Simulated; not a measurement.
The relaxed structure here is a generated cell of Pd: the first start was made by placing the elements on the sites of a structure type, and the end was not matched to a known phase here, so it may be hypothetical. Known forms of Pd include space group No. 225.

One stationary structure of Pd. Space group R-3m (No. 166), AFLOW prototype A_hR3_166_ac (C19, as in Sm). Computed with r2SCAN (plane waves to 500 eV, PAW, scalar-relativistic).

Space group R-3m, hexagonal axes (No. 166); a = b = 2.751 Å, c = 20.555 Å, α = β = 90.00°, γ = 120.00°

```
atom  site  symmetry       x       y       z
----  ----  --------  ------  ------  ------
Pd      3a       -3m  0.0000  0.0000  0.0000
Pd      6c        3m  0.0000  0.0000  0.2224
```
(The calculation used a cell of 3 atoms; values per cell refer to that cell.)

Volume per atom: 14.97 Å³
Band gap: zero (metallic)
Density of states at the Fermi level: about 2.4 states/eV/atom (0.05 eV Fermi–Dirac broadening, 19×19×19 k-mesh)
Shortest distances: Pd–Pd 2.75 Å
k-mesh: 19×19×19

The run was not spin-polarised, so it does not show whether this functional would give Pd a magnetic moment here.

The run could not lose the symmetry of its start, so the end can be a saddle point.
